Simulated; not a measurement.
TiTe2:
```
CELL_PARAMETERS angstrom
      6.68630     0.00000     0.00000
      0.00000     6.68630     0.00000
      0.00000     0.00000     3.64444
ATOMIC_POSITIONS crystal
  Ti 0.00000 0.00000 0.00000
  Ti 0.50000 0.50000 0.50000
  Te 0.29367 0.29367 0.00000
  Te 0.79367 0.20633 0.50000
  Te 0.20633 0.79367 0.50000
  Te 0.70633 0.70633 0.00000
```

Relaxed with PBEsol. Special points in fractions of this cell's reciprocal vectors: Γ (0.000, 0.000, 0.000); X (0.000, 0.500, 0.000); M (0.500, 0.500, 0.000); Z (0.000, 0.000, 0.500); R (0.000, 0.500, 0.500); A (0.500, 0.500, 0.500).

Question: List the band energies nearest the Fermi level at these points for DFT-PBEsol with PAW potentials.

Answer: In eV from the Fermi level; about four levels below and three above (degenerate sets whole), none deeper than 8.9 eV; points with the same levels are listed once.

```
k                    below                above
-  -----------------------  -------------------
Γ  -0.74 -0.46 -0.28 -0.26  0.32 0.32 0.57 0.57
X  -0.68 -0.68 -0.36 -0.36  0.31 0.31 1.24 1.24
M  -1.34 -1.34 -0.37 -0.37  0.15 0.15 0.57 0.57
Z  -2.18 -2.18 -1.85 -1.85  0.89 0.89 1.36 1.36
R  -0.88 -0.88 -0.12 -0.12  1.32 1.32 1.61 1.61
A  -1.18 -1.18 -0.85 -0.85  0.68 0.68 0.78 0.78
```

Space group P4_2/mnm. The cell is a constructed one: a structure type filled with these elements; neither database checked (COD, Materials Project) lists it. COD files the formula under space group No. 164. Whether it is the stable phase at ambient conditions was not checked. The PBEsol relaxation kept the symmetry of its start; its stability against distortions is not shown here. The run is not spin-polarised. Scalar-relativistic: spin–orbit coupling is off unless named, which matters more the heavier the elements.

Potentials: the earlier of the program's two PAW sets. The files were generated under PBE; for other functionals the program regenerates the frozen cores, and for LDA and PBEsol the local potential too.
